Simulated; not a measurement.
## Settings compared: BaAs

Launch command:

```bash
dft run input.yaml --threads 1 --pin off --max-ram 2560MiB --backend cpu --events-out ev --progress --plain --runs-dir out
```

Input:

```yaml
crystal:
  lattice:
    - [0.0, 3.444727, 3.444727]
    - [3.444727, 0.0, 3.444727]
    - [3.444727, 3.444727, 0.0]
  atoms:
    - { symbol: Ba, position: [0.0, 0.0, 0.0] }
    - { symbol: As, position: [0.25, 0.25, 0.25] }
  symmetry: { tolerance: 0.0003 }
kpoints:
  mp_grid: { grid: [5, 5, 5], shift: [0, 0, 0] }
magnetization:
  spin_polarized: false
scf:
  occupations: { method: methfessel_paxton, width: 0.0317 }
hamiltonian:
  pseudopotentials: { kind: paw }
  xc: pbe
basis:
  ecutwfc: 420
output:
  forces: true
  stress: true
  eigenvalues: true
```

Origin of the cell: a known structure type with other elements, at an estimated volume, so it need not be a known compound.

Output of this run (shortened):

```
SCF iter   1: F=—  HF=-10806.260301 eV  Δρ=1.11e-3  dr2=1.53e-3
SCF iter   2: F=—  HF=-10806.260830 eV  S|Δr|=    0.00e0  Δρ=7.33e-4  dr2=9.96e-4  defer=3
SCF iter   3: F=—  HF=-10806.260642 eV  S|Δr|=    0.00e0  Δρ=4.50e-4  dr2=4.04e-4  defer=3
SCF iter   4: F=—  HF=-10806.260600 eV  S|Δr|=    0.00e0  Δρ=3.51e-4  dr2=2.60e-4  defer=3
SCF iter   5: F=—  HF=-10806.260511 eV  S|Δr|=    0.00e0  Δρ=1.66e-4  dr2=4.89e-5  defer=3
SCF iter   6: F=—  HF=-10806.260500 eV  S|Δr|=    0.00e0  Δρ=3.61e-5  dr2=1.77e-6  defer=3
SCF iter   7: F=-10806.260500 eV  HF=-10806.260500 eV  S|Δr|=    0.00e0  Δρ=5.31e-6  dr2=3.32e-8
SCF 1 converged in 7 iterations: F = -10806.260500 eV  dr2 = 3.32e-8
SCF converged after 7 iterations
Stability not checked: this state was not tested for a lower state beside it, because cold or Methfessel-Paxton smearing, or corrected tetrahedra, fill the levels in a way that the test cannot read (fill_not_monotonic; […]
Free energy (F): -10806.260500 eV
Harris-Foulkes:  -10806.260500 eV  (|F-HF|=1.74e-8)
Internal energy: -10806.260526 eV  (E = F + TS)
E sigma→0 (E₀):  -10806.260507 eV
Entropy (-TS):   0.000026 eV (0.013 meV/atom)
Fermi energy:    5.256993 eV
--- Per-component energies (eV) ---
  E_band       = -348.271546
  E_kinetic    = 275.069242
  E_local      = -2709.653854  (includes V_loc(G=0)·N_el)
  E_nonlocal   = -613.601765
  E_hartree    = 1359.377427
  E_xc         = -248.360028
  E_vxc        = -216.273758  (∫ρ·V_xc dr)
  E_paw        = -7060.464604  (= ΣΔE_a)
  E_vpaw       = 197.431931  (= ΣTr[D̂ρ^β])
  E_aug_tail   = 0.000006  (compensation charges beyond the density's cutoff)
  E_ewald      = -1808.626949
  E_smearing   = 0.000026  (= −TS)
  Σ components = -10806.260500   (vs F -10806.260500, Δ=0.00e0)
--- Forces (eV/Å), atoms counted from 1 ---
  atom   1  Ba     0.000000     0.000000     0.000000
  atom   2  As    -0.000000     0.000000    -0.000000
  max |Σ_I F_I| component: 1.11e-16 eV/Å
--- Stress (GPa, compression-positive) ---
        5.198306       0.000000      -0.000000
       -0.000000       5.198306       0.000000
       -0.000000       0.000000       5.198306
  P = ⅓ Tr σ = 5.1983 GPa (51.983 kbar)
```

The same input was run again with these changes:

1. `hamiltonian.dispersion` default → d4
2. `kpoints.mp_grid.grid` [5, 5, 5] → [2, 2, 2]; `hamiltonian.dispersion` default → d3bj
3. `kpoints.mp_grid.grid` [5, 5, 5] → [2, 2, 2]; `hamiltonian.dispersion` default → d3bjatm
4. `scf.convergence.dr2_threshold` default → 0.0; `scf.max_iter` default → 50

```csv
run,end,SCF iterations,P (GPa),max force component (eV/Å),moment (μB),ΔE(σ→0) (meV/atom)
base,converged,7,5.20,0.000,–,0
1,converged,7,4.14,0.000,–,–
2,converged,9,4.32,0.000,–,–
3,converged,9,4.40,0.000,–,–
4,input refused,0,–,–,–,–
```

Energies are compared only where functional, datasets, charge and starting cell are the same.

Not properties of the system: run 2 (too coarse or loose: `kpoints.mp_grid.grid` = [2, 2, 2]), run 3 (too coarse or loose: `kpoints.mp_grid.grid` = [2, 2, 2]).

Caveats of the base run: no moments, though an odd count or open d shells may carry them; the k mesh is coarse if the cell is a metal.

Time of the base run: 2.1 s of wall time on 1 CPU thread(s) of a shared host, from the program's own first density.
